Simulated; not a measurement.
# Formation energy of CsCl-type RaAg

Level of theory: DFT, PBE, scalar-relativistic, no spin polarisation; plane waves to 600 eV with PAW datasets, Γ-centred 8×8×8 mesh, 0.05 eV Gaussian smearing; PAW files: the program's generated set soft_2.

The cell came from substitution into a structure type; no database entry of this phase was matched, which doesn't show that none exists.

It takes space group Pm-3m (No. 221, cubic). Conventional cell: a = 4.245 Å, b = 4.245 Å, c = 4.245 Å, α = 90.00°, β = 90.00°, γ = 90.00°. Ra (site symmetry m-3m) has 8 Ag at 3.68 Å as nearest neighbours. Ag (site symmetry m-3m) has 8 Ra at 3.68 Å as nearest neighbours. (Neighbours are counted to 15 % beyond the shortest distance.)

The elements were computed in their standard states with the same datasets, cutoff and functional (metals past bismuth relaxed, though not below 94.5 % of their measured volumes, the rest of the way estimated from pressure and bulk modulus). Absolute energies hang on the potentials; compare differences alone.

Energy of the relaxed cell (2 atoms, smearing extrapolated to zero): -22949.085 eV. Elements, in eV/atom: Ra -15358.192, Ag -7590.558.

Q: What is the formation energy?

A: [-22949.085 − (1 × -15358.192 + 1 × -7590.558)] / 2 = -0.17 eV/atom, or -16 kJ per mole of atoms.

The value is for 0 K, without zero-point energy. A negative value shows stability against the elements alone, not against other compounds or structures.

With 39 valence electrons in the calculation's cell and no magnetic order, the bands, two electrons each, can't all be full or empty: band theory demands a metal.

These numbers lack spin–orbit coupling.

Timing: 8 of the runs behind this (PBE single point; inputs of 2 atoms) took 7.3 to 33 s of wall time each (median 8.1 s), on 2 threads (processor not recorded). The program was a development build.
